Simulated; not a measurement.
Field gradients of GaAsO4 from run to run

Cell of run 1: a measured structure from the Crystallography Open Database (COD), taken as it stands.

Space group P3_121 (No. 152); a = 5.0110, c = 11.3880 Å, γ = 120.00°.

```csv
site,Wyckoff,site symmetry,x,y,z
Ga,3a,.2.,0.4521,0.0000,0.3333
As,3b,.2.,0.4505,0.0000,0.8333
O7,6c,1,0.4000,0.3170,0.3842
O13,6c,1,0.4000,0.2910,0.8725
```

One atom of each set is listed.

Relaxed positions (PBE, cell held):

Ga (0.4475, 0.0000, 0.3333)
As (0.4464, 0.0000, 0.8333)
O7 (0.3929, 0.3218, 0.3806)
O13 (0.3920, 0.2989, 0.8697)

All runs are DFT with the program (plane waves and PAW, scalar-relativistic unless spin–orbit coupling is named, Γ-centred meshes, Fermi–Dirac smearing where given) in this cell.

Run 1: PBE, atoms as given; 420 eV, 5×5×2 k-points, smearing 0.02 eV.
Run 2: PBE, atoms relaxed; 420 eV, 5×5×2 k-points, smearing 0.02 eV.
Run 3: r2SCAN, at the relaxed atoms; 500 eV, 5×5×2 k-points, smearing 0.02 eV.

Problem. What does each run give, and what moves the gradients most?

Solution. 

```csv
run,Ga V_zz (η),As V_zz (η),O7 V_zz (η),O13 V_zz (η)
1,2.08 (0.75),-1.18 (0.69),13.50 (0.48),13.56 (0.41)
2,-1.81 (0.65),-0.70 (0.32),13.86 (0.57),13.97 (0.50)
3,-1.84 (0.61),-0.84 (0.23),14.04 (0.56),14.12 (0.48)
```

V_zz in 10²¹ V/m². Against run 1, the gradient tensors on these sites move by at most 1.34 in run 2 (O7), 1.59 in run 3 (O7). Taken one at a time, the positions of the atoms (as given or relaxed) move the tensors on these sites by up to 1.34 (largest principal value of the change, on O7), the functional (r2SCAN with its higher cutoff) by 0.29 (O7). On some sites the largest principal value moves to another axis from run to run, and the sign of V_zz can flip with it.

In runs 1, 3 the atoms aren't at the calculated equilibrium (largest force 1.3, 0.55 eV/Å). 

Cost: 3 timed runs behind this (inputs of 18 atoms) took 41 s to 1.9 min of wall time each, on one thread of Arm Neoverse V1. Launch command: `dft run input.yaml --threads 1 --pin off --max-ram 2560MiB --backend cpu --events-out ev --progress --plain --runs-dir out`. The hosts were shared, and the program was a development build.
